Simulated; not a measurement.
## antifluorite-structured Th2Te

Level of theory: DFT, LDA, scalar-relativistic, no spin polarisation; plane waves to 420 eV with PAW datasets, 8×8×8 k-mesh, Gaussian smearing of 0.05 eV. The datasets are the program's generated set soft_2.

```xyz
3
Lattice="0.0000 3.6499 3.6499 3.6499 0.0000 3.6499 3.6499 3.6499 0.0000" Properties=species:S:1:pos:R:3 pbc="T T T"
Th    1.8250    1.8250    1.8250
Th    5.4749    5.4749    5.4749
Te    0.0000    0.0000    0.0000
```

The start was a prototype's sites filled with these elements, not a measured cell.

Cell and atoms are those of this level's equilibrium.

The cell has space group Fm-3m (read at 0.01 Å). In it the stress is -0.09, -0.09, -0.09, 0.00, 0.00, 0.00 GPa and the largest force component 0.000 eV/Å. Each change below starts from this cell, without further relaxation. Stress is in GPa, positive in compression, in the order xx, yy, zz, yz, xz, xy; energies are counted from the cell above and are free energies with the smearing's entropy, which match forces and stress in a metal.

Task: One atom was moved along a Cartesian axis, and these forces appeared. Which atom, and about how far?
```
atom  Fx (eV/Å)     Fy      Fz
 Th1      0.000  0.000   0.151
 Th2      0.000  0.000   0.151
 Te3      0.000  0.000  -0.302
```

Result: Atom 3 (Te) is moved by 0.05 Å along z; the energy changes by 7.5 meV per cell.

Task: What stress follows from an engineering strain of 3 % in zz, atoms carried along?

Result: -1.94, -1.94, -2.71, 0.00, 0.00, 0.00 GPa; the energy changes by 26.3 meV per cell.
The change of the stress over the strain gives a clamped-atom stiffness of about 87 GPa for this component, a secant value that lies under the elastic constant in tension and over it in compression, by several per cent for each per cent of strain.
In a harmonic crystal the energy would rise by V(½Cε² − σ₀ε), with σ₀ the stress of the unstrained cell, = 25.5 meV, close to the run's value; the rest has the sign of the anharmonic part, which a secant stiffness overstates.

Spin–orbit coupling, which matters for such heavy elements, is left out.

Run times: 3 timed runs behind this (LDA single point; inputs of 3 atoms) took 5 to 11 s of wall time each, on 4 threads (processor not recorded). Launch command: `dft run input.yaml --threads 4 --pin off --max-ram 4096MiB --backend cpu --events-out ev --progress --plain --runs-dir out`. The program was a development build.
